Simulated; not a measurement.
**Ge₂Sb₂Te₅: computed property card**

Ge₂Sb₂Te₅:
```xyz
9
Lattice="2.1074 1.2167 17.2088 -2.1074 1.2167 17.2088 0.0000 -2.4334 17.2088" Properties=species:S:1:pos:R:3 pbc="T T T"
Te     0.0000     0.0000     0.0000
Ge     0.0000     0.0000    36.1263
Te     0.0000     0.0000    20.5866
Sb     0.0000     0.0000     5.3875
Te     0.0000     0.0000    41.5367
Te     0.0000     0.0000    10.0898
Sb     0.0000     0.0000    46.2389
Te     0.0000     0.0000    31.0399
Ge     0.0000     0.0000    15.5001
```

Space group R-3m (No. 166); conventional cell a = b = 4.215 Å, c = 51.626 Å, α = β = 90.00°, γ = 120.00°.

Method: PBE+D3(BJ) in a plane-wave PAW code. Structure relaxed to zero pressure with the same functional. Other levels are named where they apply.

### Cell and energy

* **Volume per atom**: 29.42 Å³
* **Density**: 6.44 g/cm³
* **Formation energy from the elements (no fitted shifts)**: -0.11 eV/atom

### Electronic structure

- Band gap: 0.23 eV (indirect)
- Valence-band maximum: at Γ
- Conduction-band minimum: off the standard path, at k = (-0.150, -0.070, 0.328) in fractions of the reciprocal vectors
- Smallest direct gap on the standard path: 0.30 eV
- Electron effective mass: 0.086, 0.13, 0.57 mₑ (principal values)
- Hole effective mass: 0.031, 0.031, 0.24 mₑ (principal values)

The start of the workflow was typed in or built on a structure type; neither database checked (COD, Materials Project) lists it. It is not the phase usual at ambient conditions (space group No. 164). The PBE+D3(BJ) relaxation kept the symmetry of its start; whether a distortion lowers the energy is not shown. The references are the lowest solids computed at this level, not always the standard phases. Scalar-relativistic: spin–orbit coupling is off unless named, which matters more the heavier the elements.

Potentials: the earlier of the program's two PAW sets.
